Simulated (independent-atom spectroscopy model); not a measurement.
Computed as the mass-weighted sum of elemental attenuation coefficients from the Elam tables. Densities come from database cells, mostly DFT-relaxed, and some compounds are hypothetical. Photon energy 200 keV.

Question: Order these materials by μ/ρ (cm²/g), smallest first.
A. InP (4.81 g/cm³)
B. RbSr₂Nb₃O₁₀ (5.015 g/cm³)
C. Sr₃LaNi₂O₈ (5.777 g/cm³)
D. SrLiAlF₆ (3.47 g/cm³)
E. Zr₃TiFe₈ (7.449 g/cm³)
F. KSO₃ (2.233 g/cm³)

Answer: F (0.1281), D (0.1500), E (0.1728), B (0.1968), C (0.2271), A (0.2760).
